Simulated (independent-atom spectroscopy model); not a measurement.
Simulated: angle-resolved photoelectron peak ratio of a uniform film on a substrate, with effective attenuation lengths from TPP-2M inelastic mean free paths (nominal band gaps) corrected for elastic scattering by the single-scattering albedo, Dirac-Hartree-Slater cross sections, magic-angle geometry in the dipole approximation. Angles are from the surface normal. Film ZrN (6.46 g/cm³) on Si (2.33 g/cm³), photon energy 1486.7 eV, peaks Zr 3p3/2 (film) and Si 2s (substrate).

Attenuation lengths: 1.72 nm for the film peak in the film, 1.94 nm for the substrate peak in the film and 2.75 nm in the substrate.

Question: The model is R = R∞·[1 − exp(−d/(L_f cos θ))]/exp(−d/(L_s cos θ)), with L_f and L_s the lengths of the film and substrate peaks in the film, and R∞ = 2.489 the ratio of the two bulk signals. How thick is the film?

```tsv
emission angle (°)	film/substrate ratio
0	30.8
10	32.1
20	36.7
30	46.8
40	69.9
45	93.1
50	135
55	219
```

Answer: d = 5.0 nm. At normal emission 1 − exp(−d/L_f) = 0.946 and exp(−d/L_s) = 0.0764, which gives R ≈ 30.8.
